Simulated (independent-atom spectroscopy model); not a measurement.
Simulated ion backscattering from a thin film (Rutherford cross sections with L'Ecuyer screening, mean atomic weights, no energy loss or resonances); ideal resolution, and atoms about as light as the ion give no peak. Conditions: 2.3 MeV ⁴He ions, scattering angle 120°.

Question: Which composition gives this spectrum?

```tsv
energy (keV)	relative intensity
1690	6.6
2079	23.1
2093	100.0
2107	29.0
```

In this model the signal per atom, relative to the largest, is 0.115 for the peak at 1690, 0.798 for the peak at 2079, 0.863 for the peak at 2093, 1.00 for the peak at 2107.

A. K₂Ba₃Sn₂Te₂
B. K₂Ba₂SnTe₆
C. K₂Ba₂SnTe₂
D. K₂BaSnTe₄

Answer: D. Assignments: 1690 K, 2079 Sn, 2093 Te, 2107 Ba. Intensity over signal per atom gives K 6.6/0.115 ≈ 58, Sn 23.1/0.798 ≈ 29, Te 100.0/0.863 ≈ 120, Ba 29.0/1.00 ≈ 29, in the ratio 2 : 1 : 4 : 1.
